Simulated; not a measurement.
Input file for the program:

Input:
```yaml
crystal:
  lattice:
    - [7.1719134703, 1.7924523033, 0.0]
    - [-7.1719134703, 1.7924523033, 0.0]
    - [-3.1119438713, 0.0, 8.6499101933]
  atoms:
    - { symbol: Nb, position: [0.0, 0.0, 0.0] }
    - { symbol: Nb, position: [0.6367084237, 0.3632915763, 0.2877298566] }
    - { symbol: Nb, position: [0.3632915763, 0.6367084237, 0.7122701434] }
    - { symbol: Te, position: [0.6511578319, 0.3488421681, 0.0076803999] }
    - { symbol: Te, position: [0.3488421681, 0.6511578319, 0.9923196001] }
    - { symbol: Te, position: [0.2973569076, 0.7026430924, 0.3810014782] }
    - { symbol: Te, position: [0.7026430924, 0.2973569076, 0.6189985218] }
    - { symbol: Te, position: [0.9996989837, 0.0003010163, 0.6899270089] }
    - { symbol: Te, position: [0.0003010163, 0.9996989837, 0.3100729911] }
kpoints:
  mp_grid: { grid: [12, 12, 5] }
  band_path:
    path:
      - [[0.0, 0.0, 0.0], [0.2676370147, 0.2676370147, 0.0]]  # Γ-C
      - [[-0.2676370147, 0.7323629853, 0.0], [-0.5, 0.5, 0.0], [0.0, 0.0, 0.0], [-0.5, 0.5, 0.5], [-0.2583208161, 0.7416791839, 0.5]]  # C_2-Y_2-Γ-M_2-D
      - [[0.2583208161, 0.2583208161, 0.5], [0.0, 0.0, 0.5], [0.0, 0.0, 0.0]]  # D_2-A-Γ
      - [[0.0, 0.5, 0.5], [0.0, 0.0, 0.0], [0.0, 0.5, 0.0]]  # L_2-Γ-V_2
    npoints: 12
basis: { xc_grid: 2 }
hamiltonian:
  xc: lda
  pseudopotentials: { kind: paw }
scf:
  n_extra_bands: 18
  convergence: { dr2_threshold: 0.0000000001 }
  occupations: { method: gaussian, width: 0.05 }
checkpoint: { write: metal.run }
output:
  forces: true
  stress: true
  eigenvalues: true
  cutoff_correction: 700 eV
  dos:
    e_range: [-15.0, 12.0]
    de: 0.05
    nscf_kmesh: { grid: [18, 18, 7] }
    projected: { site_lists: { cell: [Nb, Te] } }
```

Output (shortened):

```
basis.fft_grid_basis auto: the FFT boxes are laid along the combinations [[1, 1, 0], [0, 1, 0], [0, 0, 1]] of the cell's own vectors, 3.585, 7.393 and 9.193 Å …
Pseudopotential: Nb, paw, valence charge 13
Pseudopotential: Te, paw, valence charge 16
Functional definition: SPW92
Crystal: 9 atoms, lattice volume = 222.395 Å³
Basis set: ecut = 420 eV, 4333 PW (Γ), FFT grids on a1+a2, a2, a3, exchange–correlation on 48×100×128 points (8 copies of the dense FFT grid, shifted against one another)
Bands: 86, of which v1, the nominal top of the filled ones, is band 68 counted from 1 (67 counted from 0)
Symmetry: 4 space group operations
Space group: C2/m (ITA 12), of the structure as read, at distance tolerance 6.1e-5 Å
k-points: 199 of 720
SCF iter   1: F=—  HF=-54295.414566 eV  |F-HF|=—  |Δ(HF+E_count)|=         —  Δρ=6.50e-3  dr2=4.81e-2  ethr=1.77e-3  ⟨swp⟩=6.0  Hψ=69093  notcnv=0  defer=511
preconditioner: auto → Kerker (q_TF=auto, 2.510 Å⁻¹)
SCF iter   2: F=—  HF=-54295.401522 eV  |F-HF|=—  |Δ(HF+E_count)|=   1.30e-2  Δρ=3.58e-3  dr2=1.66e-2  ethr=3.56e-5  ⟨swp⟩=2.2  Hψ=25752  notcnv=0  defer=1033
SCF iter   3: F=—  HF=-54295.397777 eV  |F-HF|=—  |Δ(HF+E_count)|=   3.74e-3  Δρ=5.03e-4  dr2=1.26e-3  ethr=1.23e-5  ⟨swp⟩=2.8  Hψ=28045  notcnv=0  defer=1033
SCF iter   4: F=—  HF=-54295.397528 eV  |F-HF|=—  |Δ(HF+E_count)|=   2.50e-4  Δρ=1.32e-4  dr2=1.30e-4  ethr=9.35e-7  ⟨swp⟩=2.0  Hψ=18779  notcnv=0  defer=1033
SCF iter   5: F=—  HF=-54295.397500 eV  |F-HF|=—  |Δ(HF+E_count)|=   2.81e-5  Δρ=5.78e-5  dr2=2.30e-5  ethr=9.62e-8  ⟨swp⟩=2.1  Hψ=20957  notcnv=0  defer=1033
SCF iter   6: F=—  HF=-54295.397495 eV  |F-HF|=—  |Δ(HF+E_count)|=   4.11e-6  Δρ=1.83e-5  dr2=2.20e-6  ethr=1.70e-8  ⟨swp⟩=2.0  Hψ=27872  notcnv=0  defer=1033
SCF iter   7: F=—  HF=-54295.397477 eV  |F-HF|=—  |Δ(HF+E_count)|=   1.81e-5  Δρ=6.22e-6  dr2=2.00e-7  ethr=1.63e-9  ⟨swp⟩=2.1  Hψ=19980  notcnv=0  defer=1033
SCF iter   8: F=—  HF=-54295.397477 eV  |F-HF|=—  |Δ(HF+E_count)|=   4.08e-8  Δρ=1.86e-6  dr2=1.95e-8  ethr=1.48e-10  ⟨swp⟩=2.0  Hψ=24296  notcnv=0  defer=1033
SCF iter  11: F=-54295.397477 eV  HF=-54295.397477 eV  |F-HF|=5.82e-11  |Δ(HF+E_count)|=  8.00e-11  Δρ=9.29e-8  dr2=6.36e-11  ethr=1.00e-12  ⟨swp⟩=11.5  Hψ=80552  notcnv=0
SCF 1 converged in 11 iterations: F = -54295.397477 eV  dr2 = 6.36e-11
NSCF: frozen V_eff on 112 k-points
NSCF: frozen V_eff on 604 k-points
SCF converged after 11 iterations
Free energy (F): -54295.397477 eV
Harris-Foulkes:  -54295.397477 eV  (|F-HF|=5.82e-11)
Internal energy: -54295.393150 eV  (E = F + TS)
E sigma→0 (E₀):  -54295.395314 eV
Entropy (-TS):   -0.004327 eV (-0.481 meV/atom)
Estimated correction to a cutoff of 700 eV: -0.010353 eV
Fermi energy:    12.659664 eV
--- Per-component energies (eV) ---
  E_band       = -1622.603746
  E_kinetic    = 2284.159522
  E_local      = -9307.688795  (includes V_loc(G=0)·N_el)
  E_nonlocal   = -1452.800435
  E_hartree    = 5379.418303
  E_xc         = -1271.465132
  E_vxc        = -1273.803080  (∫ρ·V_xc dr)
  E_paw        = -35958.215435  (= ΣΔE_a)
  E_vpaw       = -2631.306420  (= ΣTr[D̂ρ^β])
  E_aug_tail   = -0.001158  (compensation charges beyond the density's cutoff)
  E_ewald      = -13974.149071
  E_core_change = 5.349050  (= ΣΔE_core)
  E_smearing   = -0.004327  (= −TS)
  E_closure    =  0.000000  (closes the sum)
  Σ components = -54295.397477   (vs F -54295.397477, Δ=0.00e0)
  [band-id]    e_kinetic+e_local+e_nonlocal+2·e_hartree+e_vxc+e_vpaw+e_augmentation_tail = -1622.603760   (vs E_band -1622.603746, Δ=-1.47e-5)
--- Forces (eV/Å), atoms counted from 1 ---
  atom   1  Nb     0.00000000     0.00000000     0.00000000
  atom   2  Nb    -0.00020697     0.00000000     0.00064066
  atom   3  Nb     0.00020697     0.00000000    -0.00064066
  atom   4  Te     0.00000160     0.00000000    -0.00013415
  atom   5  Te    -0.00000160     0.00000000     0.00013415
  atom   6  Te     0.00021609     0.00000000     0.00044937
  atom   7  Te    -0.00021609     0.00000000    -0.00044937
  atom   8  Te    -0.00024234     0.00000000     0.00019583
  atom   9  Te     0.00024234     0.00000000    -0.00019583
  max |Σ_I F_I| component: 0.0 eV/Å
--- Stress (GPa, compression-positive) ---
       -0.000368       0.000000       0.000190
        0.000000      -0.000650       0.000000
        0.000190       0.000000      -0.000852
  P = ⅓ Tr σ = -0.0006 GPa (-0.006 kbar)
--- Band table (eV; the first three rows and the last of 199) ---
  k-point 0: bands = ["-42.2147", "-42.1956", "-42.1804", "-24.1129", "-24.1018", "-24.0999", "-24.0966", "-24.0542", "-24.0535", "-24.0411", "-24.0385", "-24.0384", "-24.0383", "-24.0363", "-24.0326", "-24.0108", "-24.0091", "-23.9981", "-23.9959", …
  k-point 1: bands = ["-42.2146", "-42.1956", "-42.1804", "-24.1129", "-24.1018", "-24.0999", "-24.0966", "-24.0544", "-24.0536", "-24.0409", "-24.0387", "-24.0384", "-24.0383", "-24.0367", "-24.0322", "-24.0108", "-24.0092", "-23.9986", "-23.9954", …
  k-point 2: bands = ["-42.2146", "-42.1958", "-42.1803", "-24.1129", "-24.1018", "-24.0999", "-24.0965", "-24.0548", "-24.0536", "-24.0405", "-24.0390", "-24.0383", "-24.0383", "-24.0370", "-24.0317", "-24.0108", "-24.0092", "-23.9991", "-23.9947", …
  k-point 198: bands = ["-42.2147", "-42.1956", "-42.1804", "-24.1168", "-24.1004", "-24.0982", "-24.0959", "-24.0570", "-24.0512", "-24.0429", "-24.0388", "-24.0386", "-24.0380", "-24.0358", "-24.0310", "-24.0108", "-24.0092", "-23.9992", "-23.9946", …
```

Cost: very roughly 15 core-minutes on shared cores.

The workflow started from a Materials Project entry (that database holds measured and hypothetical structures alike); the Crystallography Open Database files this formula in space group No. 12, but the cells were not matched. Whether it is the stable phase at ambient conditions was not checked. Symmetry was held in the LDA relaxation; its stability against distortions is not shown here. No spin polarisation was allowed. A crystal of weakly bound layers computed without a dispersion correction: the cell and the soft elastic constants depend strongly on that. With an odd number of electrons in the cell and no spin polarisation, the count alone makes it a metal. Scalar-relativistic: spin–orbit coupling is off unless named, which matters more the heavier the elements.

Potentials: the later of the program's two PAW sets.

The program is a plane-wave DFT code.
